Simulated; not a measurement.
Zr$_{2}$B:
```xyz
3
Lattice="1.7300 0.9988 5.4488 -1.7300 0.9988 5.4488 0.0000 -1.9976 5.4488" Properties=species:S:1:pos:R:3 pbc="T T T"
Zr     0.0000     0.0000    12.2067
Zr     0.0000     0.0000     4.1398
B      0.0000     0.0000     0.0000
```

Relaxed with r²SCAN. Special points in fractions of this cell's reciprocal vectors: Γ (0.000, 0.000, 0.000); T (0.500, 0.500, 0.500); H2 (0.811, 0.189, 0.500); H0 (0.500, -0.189, 0.189); L (0.500, 0.000, 0.000); S0 (0.345, -0.345, 0.000); S2 (0.655, 0.000, 0.345); F (0.500, 0.000, 0.500).

**Question.** List the band energies nearest the Fermi level at these points for r²SCAN with spin–orbit coupling (plane waves, PAW).

**Answer.** In eV from the Fermi level; about four levels below and three above (degenerate sets whole), none deeper than 8.9 eV; points with the same levels are listed once.

```csv
k,below,above
Γ,-0.98 -0.98 -0.95 -0.95,1.30 1.30 1.34 1.34
T,-0.73 -0.73 -0.15 -0.15,0.68 0.68 1.66 1.66
H2,-1.19 -1.19 -0.44 -0.44,0.01 0.01 1.21 1.21
L,-0.62 -0.62 -0.54 -0.54,0.68 0.68 2.79 2.79
S0,-1.12 -1.12 -0.56 -0.56,0.03 0.03 1.26 1.26
F,-0.97 -0.97 -0.27 -0.27,1.68 1.68 4.12 4.12
```

Space group R-3m. The start of the workflow was typed in or built on a structure type; neither database checked (COD, Materials Project) lists it. Its standing as an ambient phase is unchecked. The cell was relaxed with r²SCAN under the symmetry of its start; whether a distortion lowers the energy is not shown. The run is not spin-polarised. The volume moved by -17 % from the start of the relaxation.

Potentials: the earlier of the program's two PAW sets. The files were generated under PBE; for other functionals the program regenerates the frozen cores, and for LDA and PBEsol the local potential too.
